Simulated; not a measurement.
MgTe (rock salt, Fm-3m), DFT-PBE with PAW potentials, all energies at zero smearing, with the estimated change up to a 700 eV cutoff added, with one set of potentials and settings (totals compare only within such a set). Cell of 4 atoms (2 Mg, 2 Te): -17810.792 eV.

```
element                reference phase  E (eV/atom)
-------  -----------------------------  -----------
Mg       P6_3/mmc, 2 atoms in the cell   -1923.8026
Te         P3_221, 3 atoms in the cell   -6979.9590
```

Formation energy per atom, worked out: (-17810.792 − 2×(-1923.8026) − 2×(-6979.9590))/4 = -0.817 eV/atom (-79 kJ per mol of atoms), at 0 K, without zero-point energy or fitted corrections.

A made-up cell: these elements were put on the sites of a structure type; the Crystallography Open Database copy checked does not list it. COD files the formula under space group No. 186, so this cell is another polymorph or a model. Whether it is the stable phase at ambient conditions was not checked. Symmetry was held in the PBE relaxation; its stability against distortions is not shown here. The volume moved by -26 % from the start of the relaxation. The references are the lowest solids computed at this level, not always the standard phases. Scalar-relativistic: spin–orbit coupling is off unless named, which matters more the heavier the elements.

Potentials: the later of the program's two PAW sets.
